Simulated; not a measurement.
Gd:
```
CELL_PARAMETERS angstrom
      3.54073     0.00000     0.00000
     -1.77037     3.06637     0.00000
      0.00000     0.00000     5.65879
ATOMIC_POSITIONS crystal
  Gd 0.33333 0.66667 0.50000
  Gd 0.66667 0.33333 0.00000
```
Starting moments (μB, in the order of the atoms Gd Gd): 7.5 -7.5.

Relaxed with PBE+D3(BJ). Special points in fractions of this cell's reciprocal vectors: Γ (0.000, 0.000, 0.000); M (0.500, 0.000, 0.000); K (0.333, 0.333, 0.000); A (0.000, 0.000, 0.500); L (0.500, 0.000, 0.500); H (0.333, 0.333, 0.500).

### Question
List the band energies nearest the Fermi level at these points for DFT-PBE+D3(BJ) with PAW potentials.

### Answer
In eV from the Fermi level; about four levels below and three above (degenerate sets whole), none deeper than 8.9 eV; points with the same levels are listed once.

| k | below | above |
|---|---|---|
| Γ ↑ | -4.42 -4.42 -4.39 -2.05 | 0.53 0.59 0.68 0.68 |
| M ↑ | -4.39 -1.89 -1.22 -1.06 | 0.45 0.63 0.70 |
| K ↑ | -1.03 -0.59 -0.18 -0.14 | 0.62 0.64 0.66 |
| A ↑ | -4.42 -4.42 -4.39 -3.42 -2.71 | 0.22 0.53 0.71 0.71 |
| L ↑ | -4.39 -2.04 -1.75 -0.35 | 0.36 0.60 0.70 |
| H ↑ | -0.60 -0.52 -0.49 -0.23 | 0.24 0.68 0.73 |

Space group P6_3/mmc (hcp (Mg type)). Symmetry was held in the PBE+D3(BJ) relaxation, as lowered by the spin order. Magnetic state: antiferromagnetic, chosen from 5 collinear starts compared on coarse meshes (ties went to the first, and starts can fall back to one state), not a proven ground state. Textbook magnetic order: ferromagnetic. Caveat: open 4f shells can settle in a state that is not the lowest. No Hubbard U is applied. The pairwise dispersion correction was not fitted to metals. Point labels and valley counts follow the cell and symmetry of the run, lower than the named group. Scalar-relativistic: spin–orbit coupling is off unless named, which matters more the heavier the elements.

Potentials: the later of the program's two PAW sets.
